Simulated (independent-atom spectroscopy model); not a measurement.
Calculated by the mixture rule from the Elam, Ravel and Sieber tables (narrow beam). Densities come from database cells, mostly DFT-relaxed, and some compounds are hypothetical. Photon energy 10 keV.

Question: Order these materials by narrow-beam half-value layer (mm), smallest first.
A. BaThP₂O₈ (5.54 g/cm³)
B. ThTe₂O₆ (6.687 g/cm³)
C. ThSi₂Ir₂ (12.852 g/cm³)
D. Th₂Si₃Cu (8.391 g/cm³)
E. Th₃Au₄ (14.257 g/cm³)

Answer: E (0.00343), C (0.00437), D (0.00532), B (0.00774), A (0.0103).
